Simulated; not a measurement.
Method: DFT PBE, scalar-relativistic, plane waves, PAW. All cells share a 420 eV cutoff and Γ-centred k meshes spaced at most about 0.3 Å⁻¹ (about 0.25 or finer for metals, 2π included). Collinear spin in cells that started with moments and kept them past the coarse steps, no spin elsewhere.

These are static total energies at zero pressure. All come from trial cells, and lower structures may exist.

Question: Which of these relaxed structures of VMo2S4 is the lowest in energy?
A.

Space group P4mm (No. 99). a = 4.241 Å, b = 4.241 Å, c = 7.448 Å, α = 90.00°, β = 90.00°, γ = 90.00°
| atom | site | symmetry | x | y | z |
| --- | --- | --- | --- | --- | --- |
| V | 1a | 4mm | 0.0000 | 0.0000 | 0.1980 |
| Mo | 1a | 4mm | 0.0000 | 0.0000 | 0.8360 |
| Mo | 1a | 4mm | 0.0000 | 0.0000 | 0.4713 |
| S | 2c | 2mm. | 0.0000 | 0.5000 | 0.6397 |
| S | 2c | 2mm. | 0.0000 | 0.5000 | 0.0600 |

B.

Space group P4/mmm (No. 123). a = 6.473 Å, b = 6.473 Å, c = 4.605 Å, α = 90.00°, β = 90.00°, γ = 90.00°
```
atom  site  symmetry       x       y       z
   V    1b     4/mmm  0.0000  0.0000  0.5000
  Mo    1a     4/mmm  0.0000  0.0000  0.0000
  Mo    1d     4/mmm  0.5000  0.5000  0.5000
   S    4k      m.2m  0.2496  0.2496  0.5000
```

C.

Space group P-6m2 (No. 187). a = 6.756 Å, b = 6.756 Å, c = 4.298 Å, α = 90.00°, β = 90.00°, γ = 120.00°
```tsv
atom	site	symmetry	x	y	z
V	1f	-6m2	0.6667	0.3333	0.5000
Mo	1b	-6m2	0.0000	0.0000	0.5000
Mo	1e	-6m2	0.6667	0.3333	0.0000
S	1c	-6m2	0.3333	0.6667	0.0000
S	3j	mm2	0.8623	0.1377	0.0000
```

Answer: A. It has space group P4mm (No. 99); the next, B, with space group P4/mmm (No. 123), lies 0.31 eV/atom higher. Largest moments: A no spin, B 1.8 μB, C 1.8 μB. Counting S atoms around Mo and V (those within 1.25 times the shortest such distance or 1.15 times the sum of covalent radii; the shortest distance is added where it is long for a bond; a slash parts the counts of unlike sites), the lowest has V 4, Mo 4/8 and the next has V 4, Mo 4/8 from 3.2 Å. Even the lowest lies +0.23 eV/atom against the elements.

In P4mm an odd number of electrons in the primitive cell allows no gap without spin; a larger cell or a magnetic state could open one. No Hubbard U is applied to the 3d shell of V. The magnetic state reached may not be the lowest. Trial moments died out on the coarse mesh in P4mm; another magnetic start might hold. Cells relaxed within their symmetry can be saddle points. The part of the Crystallography Open Database at hand lists VMo2S4 in space group No. 12, which no cell shown has. Some structure types and database cells were kept out of the candidates from the start, so a known form may be missing.

Wall times with 7 atoms in the input, where recorded: PBE single point, 24 s; PBE cell relaxation (3 runs), 2 to 3.7 min each. They ran on one thread of Intel Xeon 6975P-C (Granite Rapids). Launch command: `dft run input.yaml --threads 1 --pin off --max-ram 2560MiB --backend cpu --events-out ev --progress --plain --runs-dir out`. The times give a sense of scale, and aren't a controlled comparison. The hosts were shared, and the program was a development build.
